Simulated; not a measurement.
BeTe (rock salt, Fm-3m), plane-wave PAW PBE, all energies at zero smearing, with the estimated change up to a 700 eV cutoff added, with one set of potentials and settings (totals compare only within such a set). Cell of 2 atoms (1 Te, 1 Be): -7072.418 eV.

| element | reference phase | E (eV/atom) |
|---|---|---|
| Te | P3_221, 3 atoms in the cell | -6979.9590 |
| Be | P6_3/mmc, 2 atoms in the cell | -92.7620 |

Formation energy per atom, worked out: (-7072.418 − 1×(-6979.9590) − 1×(-92.7620))/2 = 0.152 eV/atom (15 kJ per mol of atoms), at 0 K, without zero-point energy or fitted corrections.

A made-up cell: these elements were put on the sites of a structure type; neither database checked (COD, Materials Project) lists it. COD files the formula under space group No. 216, so this cell is another polymorph or a model. Whether it is the stable phase at ambient conditions was not checked. Symmetry was held in the PBE relaxation. At this level the phase is dynamically unstable (imaginary phonons). The references are the lowest solids computed at this level, not always the standard phases. Spin–orbit coupling is left out wherever it is not named.

Potentials: the later of the program's two PAW sets.
